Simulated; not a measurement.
TiPbO$_{3}$ (cubic perovskite)

```
TiPbO3
1.0
    3.96654     0.00000     0.00000
    0.00000     3.96654     0.00000
    0.00000     0.00000     3.96654
Pb Ti O
1 1 3
Direct
  0.00000   0.00000   0.00000
  0.50000   0.50000   0.50000
  0.00000   0.50000   0.50000
  0.50000   0.50000   0.00000
  0.50000   0.00000   0.50000
```

In each cell atom 5 (O, nearest neighbour Ti at 1.983 Å; its periodic images, 4.0 Å or more away, move with it) moves by s·(1.000, 0.000, 0.000) (along Cartesian x), the rest being held.

Level of theory: PBE (plane waves to 420 eV, PAW, scalar-relativistic). k mesh 7×7×7 (Γ-centred), Fermi-Dirac smearing 0.05 eV. The energy includes the smearing's −TS. Spin-orbit coupling is left out, though Pb is heavy. The PAW data are the program's earlier set. This is a high-temperature form of TiPbO3. TiPbO3 is run without spin polarisation. TiPbO3 was relaxed with its symmetry unable to fall. The zero of ΔE is the undisplaced structure.

```csv
s (Å),ΔE (meV/cell)
-0.590,688
-0.472,419
-0.354,225
-0.236,withheld
-0.118,23
0.000,0
0.118,23
0.236,withheld
0.354,225
0.472,419
0.590,688
```

Task: Fit an even polynomial form (powers 2, 4) to the given rows and predict ΔE at s = 0.236.

Result: Least squares on the 9 given rows: ΔE = (1701)·s² + (794.4)·s⁴, in meV/cell with s in Å; root-mean-square residual 0.6 meV/cell. At 0.236 the fit gives 97 meV/cell; the calculation gives 96 meV/cell, so the interpolation is off by 1 (+1.0 %). The quadratic term alone would give 95 meV/cell.

(For displaced atoms, the force is minus the slope of the energy, and its curvature is a force constant, which sets phonon frequencies.)
